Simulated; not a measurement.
A bilayer cut from bulk TiSe$_{2}$ (CdI2 type), in the bulk's stacking and in-plane cell, with 15 Å of vacuum. The upper layer (atoms 4 to 6) slides over the lower.

```
CELL_PARAMETERS angstrom
      3.48104     0.00000     0.00000
      1.74052     3.01467     0.00000
      0.00000     0.00000    23.97983
ATOMIC_POSITIONS crystal
  Se 0.33333 0.33333 0.31093
  Ti 0.00000 0.00000 0.37639
  Se 0.66667 0.66667 0.44114
  Se 0.33333 0.33333 0.55886
  Ti 0.00000 0.00000 0.62361
  Se 0.66667 0.66667 0.68907
```

In-plane vectors a = (3.481, 0.000) Å, b = (1.741, 3.015) Å, area 10.49 Å². The shift is s times the vector a (length 3.481 Å), so s = 1 restores the start. Atoms relax along the normal only. γ = [E(shift) − E(0)] / area.

The numbers are results of PBE-D3(BJ) (plane waves to 420 eV, PAW, scalar-relativistic), not measurements. k mesh 15×15×1 (Γ-centred), Fermi-Dirac smearing 0.05 eV. E is the zero-smearing estimate. Forces were relaxed to 0.02 eV/Å only, which leaves the soft interlayer gap uncertain by some hundredths of an Å. TiSe2 is run without spin polarisation. TiSe2 was relaxed with its symmetry unable to fall. The zero of γ is zero shift.

| shift (Å) | γ (meV/Å²) | gap between the layers (Å) |
|---|---|---|
| 0.000 | 0.0 | 2.82 |
| 0.290 | 0.9 | 2.86 |
| 0.580 | 3.0 | 2.94 |
| 0.870 | 5.3 | 3.07 |
| 1.160 | … | 3.16 |
| 1.450 | 8.1 | 3.22 |
| 1.741 | … | 3.24 |
| 2.031 | 8.1 | 3.22 |
| 2.321 | … | 3.16 |
| 2.611 | 5.3 | 3.07 |
| 2.901 | 3.0 | 2.94 |
| 3.191 | 0.9 | 2.86 |

Q: What belongs in the gaps?

A: 
- 1.160, γ (meV/Å²): 7.1
- 1.741, γ (meV/Å²): 8.5
- 2.321, γ (meV/Å²): 7.1

(The slope of γ gives the shear force per area between the displaced halves; near zero shift its curvature is an elastic stiffness.)
